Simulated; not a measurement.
**Energy landscape of ReSe2**

9 relaxations of ReSe2 ended in 8 distinct structures. The numbers are results of r2SCAN (plane waves to 500 eV, PAW, scalar-relativistic), not measurements.

| # | space group | Pearson | type | E − E(lowest) (eV/atom) | V (Å³/atom) | runs ending here |
|---|---|---|---|---|---|---|
| 1 | P2₁2₁2 | oP12 | – | 0.00 | 18.85 | 1 |
| 2 | Pnnm | oP6 | AFLOW prototype AB2_oP6_58_a_g (as in Fe2C) | 0.08 | 18.83 | 1 |
| 3 | Fd-3m | cF48 | AFLOW prototype AB2_cF48_227_c_e (as in Ti2C) | 0.26 | 20.37 | 1 |
| 4 | P4₂/nmc | tP6 | – | 0.39 | 18.68 | 1 |
| 5 | Fm-3m | cF12 | AFLOW prototype AB2_cF12_225_a_c (C1, as in CaF2) | 0.40 | 18.53 | 2 |
| 6 | Fd-3m | cF24 | AFLOW prototype A2B_cF24_227_c_a (C9, as in SiO2) | 0.63 | 49.69 | 1 |
| 7 | Cmcm | oS12 | – | 0.99 | 20.97 | 1 |
| 8 | P6₃/mmc | hP6 | AFLOW prototype AB2_hP6_194_c_ad (B8_2, as in InNi2) | 1.23 | 17.04 | 1 |

All are gapless at this level. P2₁2₁2, oP12 is the lowest of the structures listed here.

```cif
data_Re4Se8
_chemical_formula_sum 'Re4 Se8'
_space_group_name_H-M_alt 'P21212'
_space_group_IT_number 18
_space_group_name_Hall 'P 2 2ab'
_cell_length_a 5.32347
_cell_length_b 6.16941
_cell_length_c 6.88867
_cell_angle_alpha 90.000
_cell_angle_beta 90.000
_cell_angle_gamma 90.000
loop_
_atom_site_label
_atom_site_type_symbol
_atom_site_symmetry_multiplicity
_atom_site_Wyckoff_symbol
_atom_site_fract_x
_atom_site_fract_y
_atom_site_fract_z
_atom_site_occupancy
Re1 Re 2 a 0.00000 0.00000 0.90493 1
Re2 Re 2 a 0.00000 0.00000 0.34710 1
Se1 Se 4 c 0.31336 0.14046 0.12183 1
Se2 Se 4 c 0.27889 0.13370 0.62832 1
```

Probably no minimum, since a slightly shaken restart fell lower: Pnnm, oP6, AFLOW prototype AB2_oP6_58_a_g (as in Fe2C) (by 0.08 eV/atom, to P2₁2₁2).  3 generated cells of layers, chains or molecules, poorly bound without dispersion, are left out. Each run could gain symmetry but not lose that of its start, so entries can be saddle points. All of these are generated cells (placed on structure types, drawn at random, substituted or restacked) that were not matched to a known phase here. The real structure of ReSe2, a layered triclinic semiconductor, is not among these. Energies are at zero temperature and pressure, without zero-point motion. Each cell has its own k-point mesh; energy differences are given only to the digits this allows. No spin polarisation in the result. A magnetic state may lie lower.
